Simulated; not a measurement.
Input:

BeTe:
```cif
data_BeTe
_chemical_formula_sum 'Be1 Te1'
_space_group_name_H-M_alt 'P-6m2'
_space_group_IT_number 187
_space_group_name_Hall 'P -6 2'
_cell_length_a 3.73293
_cell_length_b 3.73293
_cell_length_c 3.33922
_cell_angle_alpha 90.000
_cell_angle_beta 90.000
_cell_angle_gamma 120.000
loop_
_atom_site_label
_atom_site_type_symbol
_atom_site_symmetry_multiplicity
_atom_site_Wyckoff_symbol
_atom_site_fract_x
_atom_site_fract_y
_atom_site_fract_z
_atom_site_occupancy
Be1 Be 1 a 0.00000 0.00000 0.00000 1
Te1 Te 1 f 0.66667 0.33333 0.50000 1
```

This is the PBE-relaxed structure.

**Question.** All from plane-wave PAW PBE, unless another level is named. Predict the electronic character.

**Answer.** metallic (no gap).

**Question.** Predict the density of states at the Fermi level.

**Answer.** 0.37 states/eV per atom (mean over ±0.08 eV).

**Question.** Predict the formation energy from the elements (no fitted shifts).

**Answer.** 39 kJ/mol of atoms.

The cell is a constructed one: a structure type filled with these elements; neither database checked (COD, Materials Project) lists it. COD files the formula under space group No. 216, so this cell is another polymorph or a model. Its standing as an ambient phase is unchecked. The PBE relaxation kept the symmetry of its start; its stability against distortions is not shown here. The references are the lowest solids computed at this level, not always the standard phases. Spin–orbit coupling is left out wherever it is not named.

Potentials: the later of the program's two PAW sets.
